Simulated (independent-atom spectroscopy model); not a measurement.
# X-ray fluorescence of BaB₆

Material: BaB₆, density 4.319 g/cm³ (from a cell in the Crystallography Open Database). Calculated with the Sherman equation for a thick sample under monochromatic light: primary fluorescence only, ideal detector. Only a fixed set of main lines is modelled (Kα, Kβ; from Sc Lℓ, Lη, Lα, Lβ1-4,6,15, Lγ1-3; from Gd Mα and Mβ, which are rough), and Siegbahn partners within 80 eV are merged at their weighted mean. Lines under 1 keV or 0.3 % are left out.

Conditions: 17.479 keV photons, incidence 30°, take-off 60° from the surface.

```
energy (keV)  assignment  relative intensity  depth (μm)
       3.954       Ba Lℓ                 3.0         5.7
       4.331       Ba Lη                 1.5         6.9
       4.465    Ba Lα1,2               100.0         7.4
       4.827      Ba Lβ1                68.8         8.6
       4.897    Ba Lβ3,4                41.3         8.9
       4.994      Ba Lβ6                 1.1         9.2
       5.157   Ba Lβ2,15                21.1         9.8
       5.531      Ba Lγ1                 6.2         4.8
       5.804    Ba Lγ2,3                 4.3         4.1
```

The depth is the 1/e sampling depth of each line in this geometry.

No peak is listed for B: its lines are not excited, lie outside the range or fall under the cut.
